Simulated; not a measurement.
AlCu (space group C2/m)

```xyz
10
Lattice="4.0092 0.0000 0.0000 -2.0030 5.9172 0.0000 -2.0043 -2.0536 5.5567" Properties=species:S:1:pos:R:3 pbc="T T T"
Al    -2.0037     1.9318     2.7784
Al     0.0011     3.9216     3.0053
Al     0.0007    -0.0580     2.5514
Al     0.0011     4.4831     0.0329
Al     0.0007    -0.6195     5.5238
Cu     0.0000     0.0000     0.0000
Cu    -2.0040     0.0757     4.2228
Cu     2.0058     3.7879     1.3339
Cu     0.0008     2.1729     1.2631
Cu     0.0010     1.6907     4.2937
```

The slice is a (001) plane (indices of the conventional cell) through the point (0.304, 0.150, 0.459) (fractional), spanned by u = [100] and v = [120] in vectors of this cell: u (4.01 Å) and v (11.83 Å, at 90° to u). It covers one period; positions are fractions (u, v).

These are LDA (plane waves to 420 eV, PAW, scalar-relativistic) values and carry that method's errors. k mesh 12×8×8. Near the nuclei the fields are pseudised (PAW); where an atom keeps semicore shells as valence, they peak there. AlCu is run without spin polarisation. AlCu was relaxed with its symmetry unable to fall. The relaxation of AlCu began in P-1 and ended in this group.

Q: Sketch the electron localisation function (ELF) on this plane as a map.

A: 
```
|xx  **%%##++++##%%**  |
|**%%@@@@%%####%%@@@@%%|
|@@@@@@@@%%****%%@@@@@@|
|**##%%@@##....##@@%%##|
|==++##@@==xxxx==@@##++|
|==++##@@++    ++@@##++|
|**##%%%%%%****%%%%%%##|
|@@@@%%%%########%%%%@@|
|::==%%##**++++**##%%==|
|xxxx++##++----++##++xx|
|xxxx==##++----++##==xx|
|  ..####**++++**####..|
|**##%%%%########%%%%##|
|######%%##====##%%####|
|++**####..xxxx..####**|
|==++##**  xxxx  **##++|
|++**##%%::xxxx::%%##**|
|####%%@@@@****@@@@%%##|
|**##@@@@@@@@@@@@@@@@##|
|  --@@@@##****##@@@@--|
|xx..%%@@**====**@@%%  |
|  ::%%%%**====**%%%%::|
|++##%%%%########%%%%##|
|####%%%%@@@@@@@@%%%%##|
|==++**%%##----##%%**++|
|--==**##..xxxx..##**==|
|--==**##..xxxx..##**==|
|++++##%%==    ==%%##++|
|####%%%%##****##%%%%##|
|==++%%%%########%%%%++|
|xx  ++##**++++**##++  |
|xxxx--##**++++**##--xx|
```
Scale: ten equal steps from 0.03 (start of ' ') to 0.66 (end of '@'), in the order ' .:-=+*#%@'. Values: electron localisation function (ELF). The map has 11 points along u (two characters each, u = 0 at the left) and 32 along v (v = 0 in the bottom row). Points within 0.5 Å of a nucleus are blanked (x), as the pseudised field means little there.
